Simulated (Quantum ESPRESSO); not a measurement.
# Electric field gradients in C

```
C
1.0
    2.12732    -1.22828     0.00000
    2.12732     1.22828     0.00000
   -1.37907     0.00000     3.50284
C
2
Direct
  0.83336   0.83336   0.00009
  0.16664   0.16664   0.99991
```
Geometry: a computed entry of the Materials Project; it was not checked against measured cells. It is C in C2/m; whether this form has been observed was not checked. Stability against distortions was not tested. The layers lie 3.5 Å apart; this gap hangs on dispersion, and neither it nor the stacking was checked against the measured crystal.

Principal values are ordered |Vxx| ≤ |Vyy| ≤ |Vzz|, η = (Vxx − Vyy)/Vzz, and C_Q = eQVzz/h is given by its size. Cores are frozen. Against all-electron runs on small test molecules, this scheme's |Vzz| missed by +9 % on C.

Question: What do the calculations give at each independent site (field gradients by the PAW reconstruction of the field gradient on a scalar-relativistic PBE ground state (a modified build of Quantum ESPRESSO, JTH datasets), 20 Ha, k-mesh 19×19×11 through Γ)?…

Answer: 
| site | site symmetry | Vzz (a.u.) | η_Q | ∣C_Q∣ (MHz) |
|---|---|---|---|---|
| C (atoms 1, 2) | m | 0.316 | 0.00 | – |
